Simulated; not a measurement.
## Si in I4₁32

```cif
data_Si8
_chemical_formula_sum 'Si8'
_space_group_name_H-M_alt 'I4132'
_space_group_IT_number 214
_space_group_name_Hall 'I 4bd 2c 3'
_cell_length_a 6.43336
_cell_length_b 6.43336
_cell_length_c 6.43336
_cell_angle_alpha 90.000
_cell_angle_beta 90.000
_cell_angle_gamma 90.000
loop_
_atom_site_label
_atom_site_type_symbol
_atom_site_symmetry_multiplicity
_atom_site_Wyckoff_symbol
_atom_site_fract_x
_atom_site_fract_y
_atom_site_fract_z
_atom_site_occupancy
Si1 Si 8 a 0.12500 0.12500 0.12500 1
```

Q: Describe the stacking of atomic layers parallel to (001) and the surface mesh of an ideal cut.

A: Surface mesh 6.433 Å × 6.433 Å, angle 90.0°, area 41.39 Å². The stacking repeats (up to a lateral shift) every 3.217 Å. Layers (atoms within 0.1 Å grouped), per mesh:

```json
[
 {"layer": "1", "height (Å)": "0.00", "atoms": "Si2", "gap to next (Å)": "1.61"},
 {"layer": "2", "height (Å)": "1.61", "atoms": "Si2", "gap to next (Å)": "1.61"}
]
```

The structure was relaxed: PBE, not spin-polarised, no dispersion term. This is a model phase: the elements were set into a structure type, and it need not exist. Worked out with spglib and pymatgen to 0.01 Å.
